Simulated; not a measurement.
AlN (rock salt, Fm-3m), a = 4.071 Å, b = 4.071 Å, c = 4.071 Å, α = 90.00°, β = 90.00°, γ = 90.00°; the cell used has 2 atoms.

This is the PBE-relaxed structure.

Q: All from PBE in a plane-wave PAW code, unless another level is named. Estimate the hole effective mass, band 2 of 3 at the edge.

A: 0.93 along [100], 0.93 along [110], 2.2 along [111] (mₑ).

Q: And the formation energy from the elements (no fitted shifts)?

A: -115 kJ/mol of atoms.

Q: Give the valence-band maximum.

A: at Γ.

Q: Next, the weight of the conduction-edge state by species (Voronoi cells)?

A: Al 70 %, N 30 %.

Q: Next, the conduction-band minimum?

A: at X (3 equivalent valleys).

This is a known high-pressure phase of the composition, computed here at zero pressure and temperature. Symmetry was held in the PBE relaxation; phonons on a q-mesh show no instability. The references are the lowest solids computed at this level, not always the standard phases (solids in place of the gases).

Potentials: the later of the program's two PAW sets.

Edges and masses are those of Kohn–Sham bands, whose gap is no quasiparticle gap.
